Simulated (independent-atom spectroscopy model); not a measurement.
X-ray reflectivity of WS₂ / SiO₂

Simulated: specular X-ray reflectivity by Parratt recursion with Névot-Croce roughness and Henke factors; no beam divergence or background; θ is the grazing angle of incidence, not 2θ. Photon energy 8047.8 eV; layers from the top.

| layer | density (g/cm³) | thickness (nm) | roughness of its top (nm) |
| --- | --- | --- | --- |
| WS₂ | 7.11 | 4.53 | 0.46 |
| SiO₂ | 2.2 | substrate | 0.21 |

```
θ (°)  log₁₀ R
  0.1    -0.02
 0.15    -0.03
  0.2    -0.06
 0.25    -0.35
  0.3    -0.55
 0.35    -0.73
  0.4    -0.90
 0.45    -1.06
  0.5    -1.23
 0.55    -1.40
  0.6    -1.58
 0.65    -1.77
  0.7    -1.98
 0.75    -2.20
  0.8    -2.45
 0.85    -2.73
  0.9    -3.07
 0.95    -3.49
    1    -4.03
 1.05    -4.39
  1.1    -4.09
 1.15    -3.79
  1.2    -3.62
 1.25    -3.51
  1.3    -3.46
 1.35    -3.44
  1.4    -3.46
 1.45    -3.50
  1.5    -3.56
 1.55    -3.64
  1.6    -3.75
 1.65    -3.88
  1.7    -4.04
 1.75    -4.24
  1.8    -4.48
 1.85    -4.80
  1.9    -5.23
 1.95    -5.92
    2    -6.23
 2.05    -5.58
  2.1    -5.22
 2.15    -5.01
  2.2    -4.88
 2.25    -4.81
  2.3    -4.77
 2.35    -4.76
  2.4    -4.78
 2.45    -4.82
  2.5    -4.88
 2.55    -4.96
```

The reflectivity stays below one half from 0.25° on. Away from its ends the grid shows 2 minima deeper than 0.02 in log₁₀ R, and log₁₀ R is -5.0 at 2.55°.
